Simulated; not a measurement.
An input for a plane-wave PAW code:

```yaml
crystal:
  lattice:
    - [2.2473154025, 1.2974881526, 10.4322466479]
    - [-2.2473154025, 1.2974881526, 10.4322466479]
    - [0.0, -2.5949763052, 10.4322466479]
  atoms:
    - { symbol: Cm, position: [0.399, 0.399, 0.399], spin: 7.0 }
    - { symbol: Cm, position: [0.601, 0.601, 0.601], spin: 7.0 }
    - { symbol: Te, position: [0.0, 0.0, 0.0] }
    - { symbol: Te, position: [0.208, 0.208, 0.208] }
    - { symbol: Te, position: [0.792, 0.792, 0.792] }
basis:
  ecutwfc: 420
  ecutrho_ratio: 4
kpoints:
  mp_grid: { grid: [6, 6, 6] }
hamiltonian:
  xc: pbesol
scf:
  occupations: { method: gaussian, width: 0.05 }
output:
  forces: true
  stress: true
  eigenvalues: true
  populations: true
magnetization:
  spin_polarized: true
```

Launched as:
```sh
dft run input.yaml --threads 4 --pin off --max-ram 8192MiB --backend cpu --events-out ev --progress --plain --runs-dir out
```

The cell came from substitution into a structure type; whether the compound takes it is for experiment to say.

Output, machine lines left out:

```
Pseudopotentials: kind: paw
Pseudopotential: Cm, paw, valence charge 18, recommended cutoff 420 eV (normal), Cm.paw
Pseudopotential: Te, paw, valence charge 16, recommended cutoff 420 eV (normal), Te.paw
Crystal: 5 atoms, lattice volume = 182.514 Å³
Basis set: ecut = 420 eV, 3551 PW (Γ), FFT grids on a1−a3, a2−a3, a3, exchange–correlation on 64×64×144 points (8 copies of the dense FFT grid, shifted against one another)
Bands: 59, of which v1, the nominal top of the filled ones, is band 42 counted from 1 (41 counted from 0)
Symmetry: 12 space group operations
Space group: R-3m (ITA 166), of the structure as read, at distance tolerance 5.7e-5 Å
Magnetic group: BNS 166.97 (UNI 1327), of the structure as read, at distance tolerance 5.7e-5 Å
k-points: 32 of 216
Initial density: superposition of atomic densities (chi_scale 0.1, normalization cell, long waves kept (reshape's long-wave potential 0.36 eV rms))
Starting moments: Σ|m| = 14 μB on 2 of 5 sites
Initial wavefunctions: pseudopotential atomic-orbital guess
Functional: x = pbesol(κ = 0.804, μ = 0.12346), c = pbesol(β = 0.046)
```

```
SCF iter   1: F=—  HF=-52698.165864 eV  |F-HF|=—  |Δ(HF+E_count)|=         —  Δρ=1.79e-2 (↑1.79e-2 ↓1.46e-2)  dr2=6.20e0  dr2_m=2.66e-2  M=13.966 μB ∫|m|=14.222 μB  β_m=0.30  ethr=3.10e-3  ⟨swp⟩=6.3  Hψ=15405  notcnv=0
Mixer restart at iter 1: flushing history
SCF iter   2: F=—  HF=-52697.718655 eV  |F-HF|=—  |Δ(HF+E_count)|=   4.47e-1  Δρ=1.20e-2 (↑1.20e-2 ↓1.07e-2)  dr2=3.17e0  dr2_m=8.50e-3  M=13.976 μB ∫|m|=14.192 μB  β_m=0.57  ethr=3.10e-3  ⟨swp⟩=2.0  Hψ=5061  notcnv=0  defer=332
SCF iter   3: F=—  HF=-52697.292405 eV  |F-HF|=—  |Δ(HF+E_count)|=   4.26e-1  Δρ=3.00e-3 (↑2.97e-3 ↓3.00e-3)  dr2=2.57e-1  dr2_m=2.37e-4  M=13.992 μB ∫|m|=14.150 μB  β_m=0.65  ethr=3.10e-3  ⟨swp⟩=2.3  Hψ=5010  notcnv=0  defer=358
SCF iter   4: F=—  HF=-52697.252558 eV  |F-HF|=—  |Δ(HF+E_count)|=   3.98e-2  Δρ=1.29e-3 (↑1.29e-3 ↓1.20e-3)  dr2=3.32e-2  dr2_m=4.76e-5  M=13.996 μB ∫|m|=14.156 μB  β_m=0.75  ethr=3.05e-4  ⟨swp⟩=2.5  Hψ=5254  notcnv=0  defer=346
SCF iter   5: F=—  HF=-52697.253483 eV  |F-HF|=—  |Δ(HF+E_count)|=   9.26e-4  Δρ=8.32e-4 (↑5.92e-4 ↓8.32e-4)  dr2=9.70e-3  dr2_m=1.70e-4  M=13.997 μB ∫|m|=14.175 μB  β_m=0.88  ethr=3.95e-5  ⟨swp⟩=2.1  Hψ=5155  notcnv=0  defer=344
SCF iter   6: F=—  HF=-52697.253721 eV  |F-HF|=—  |Δ(HF+E_count)|=   2.38e-4  Δρ=3.23e-4 (↑3.23e-4 ↓2.44e-4)  dr2=2.28e-3  dr2_m=6.64e-5  M=13.998 μB ∫|m|=14.199 μB  β_m=0.94  ethr=1.15e-5  ⟨swp⟩=2.4  Hψ=5449  notcnv=0  defer=344
SCF iter   7: F=—  HF=-52697.253801 eV  |F-HF|=—  |Δ(HF+E_count)|=   8.01e-5  Δρ=1.57e-4 (↑1.33e-4 ↓1.57e-4)  dr2=7.24e-4  dr2_m=1.06e-6  M=13.998 μB ∫|m|=14.199 μB  β_m=0.97  ethr=2.72e-6  ⟨swp⟩=2.4  Hψ=4787  notcnv=0  defer=343
SCF iter   8: F=—  HF=-52697.253813 eV  |F-HF|=—  |Δ(HF+E_count)|=   1.21e-5  Δρ=7.26e-5 (↑5.99e-5 ↓7.26e-5)  dr2=2.00e-4  dr2_m=2.22e-6  M=13.998 μB ∫|m|=14.196 μB  β_m=0.98  ethr=8.62e-7  ⟨swp⟩=2.3  Hψ=5381  notcnv=0  defer=342
SCF iter   9: F=—  HF=-52697.253795 eV  |F-HF|=—  |Δ(HF+E_count)|=   1.86e-5  Δρ=3.32e-5 (↑3.32e-5 ↓3.16e-5)  dr2=2.35e-5  dr2_m=1.56e-8  M=13.998 μB ∫|m|=14.194 μB  β_m=0.99  ethr=2.38e-7  ⟨swp⟩=2.4  Hψ=5234  notcnv=0  defer=342
SCF iter  10: F=—  HF=-52697.253792 eV  |F-HF|=—  |Δ(HF+E_count)|=   2.88e-6  Δρ=2.31e-5 (↑2.31e-5 ↓1.17e-5)  dr2=4.18e-6  dr2_m=2.09e-7  M=13.998 μB ∫|m|=14.194 μB  β_m=0.98  ethr=2.80e-8  ⟨swp⟩=2.9  Hψ=6752  notcnv=0  defer=342
SCF iter  11: F=—  HF=-52697.253791 eV  |F-HF|=—  |Δ(HF+E_count)|=   1.04e-6  Δρ=1.14e-5 (↑1.14e-5 ↓1.04e-5)  dr2=1.69e-6  dr2_m=4.40e-9  M=13.998 μB ∫|m|=14.194 μB  β_m=0.92  ethr=4.98e-9  ⟨swp⟩=2.0  Hψ=5903  notcnv=0  defer=342
SCF iter  12: F=—  HF=-52697.253791 eV  |F-HF|=—  |Δ(HF+E_count)|=   6.76e-8  Δρ=2.95e-6 (↑2.84e-6 ↓2.95e-6)  dr2=2.35e-7  dr2_m=1.64e-10  M=13.998 μB ∫|m|=14.194 μB  β_m=0.96  ethr=2.02e-9  ⟨swp⟩=2.0  Hψ=5377  notcnv=0  defer=342
SCF iter  13: F=-52697.253791 eV  HF=-52697.253791 eV  |F-HF|=5.53e-9  |Δ(HF+E_count)|=   1.18e-8  Δρ=1.36e-6 (↑1.10e-6 ↓1.36e-6)  dr2=2.63e-8  dr2_m=4.03e-10  M=13.998 μB ∫|m|=14.194 μB  ethr=1.19e-10  ⟨swp⟩=10.9  Hψ=16297  notcnv=0
```

```
SCF 1 converged in 13 iterations: F = -52697.253791 eV  dr2 = 2.63e-8
SCF converged after 13 iterations
Magnetization: 13.9978 μB (48.9989 up, 35.0011 down)
Absolute magnetization: 14.1954 μB (∫|ρ↑−ρ↓|, with the PAW one-centre terms)
Per-site moments (μB) at R_I (Å): [(6.78609, 1.31877), (6.78609, 1.31877), (-0.01357, 1.36547), (-0.03048, 1.31877), (-0.03048, 1.31877)]
Free energy (F): -52697.253791 eV
E sigma→0 (E₀):  -52697.253708 eV
Entropy (-TS):   -0.000165 eV (-0.033 meV/atom)
Fermi energy:    9.425204 eV
--- Per-component energies (eV) ---
  E_band       = -900.036752
  E_kinetic    = 1245.625325
  E_local      = -8160.912305  (includes V_loc(G=0)·N_el)
  E_nonlocal   = 657.420250
  E_hartree    = 4080.102177
  E_xc         = -714.080138
  E_vxc        = -688.713973  (∫ρ·V_xc dr)
  E_paw        = -41175.703613  (= ΣΔE_a)
  E_vpaw       = -2113.657395  (= ΣTr[D̂ρ^β])
  E_aug_tail   = -0.000598  (compensation charges beyond the density's cutoff)
  E_ewald      = -8631.332445
  E_core_change = 1.627723  (= ΣΔE_core)
  E_smearing   = -0.000165  (= −TS)
--- Forces (eV/Å), atoms counted from 1 ---
  atom   1  Cm     0.00000000     0.00000000     0.89284522
  atom   2  Cm     0.00000000     0.00000000    -0.89284522
  atom   3  Te     0.00000000     0.00000000     0.00000000
  atom   4  Te     0.00000000     0.00000000     1.74801973
  atom   5  Te     0.00000000     0.00000000    -1.74801973
--- Stress (GPa, compression-positive) ---
       -4.967499       0.000000       0.000000
        0.000000      -4.967499       0.000000
        0.000000       0.000000      -5.177562
  P = ⅓ Tr σ = -5.0375 GPa (-50.375 kbar)
--- Löwdin populations: 5 sites ---
  site symbol       q [e]    m [muB]
     0     Cm     17.7140     7.0536
     1     Cm     17.7140     7.0536
     2     Te     16.1765    -0.0283
     3     Te     16.1221    -0.0497
     4     Te     16.1221    -0.0497
```

In short (PBEsol): pressure -5.0 GPa, gap on the mesh 0.09 eV (close to the smearing width), site spin moments Cm 6.79 μB, largest force component 1.748 eV/Å.

It took roughly 100 core-seconds on a shared host.

Semilocal functionals without a U place occupied f levels too high and empty ones too low, so gaps that touch them come out too small. These numbers lack spin–orbit coupling. The program warned that another magnetic order may lie lower. Site moments are of spin, integrated over atomic spheres. A gap on the mesh alone may be smaller, or close, between its points. The structure is layered, and this functional has no dispersion term, so the layers' spacing is poorly fixed, often too long, and so is what hangs on it. Spin–orbit coupling shifts the heavy anion's p levels by more than this gap and may close it. Only parallel moments were tried, so the real magnetic order may be another. The k-mesh is coarse, so small energy differences aren't converged.
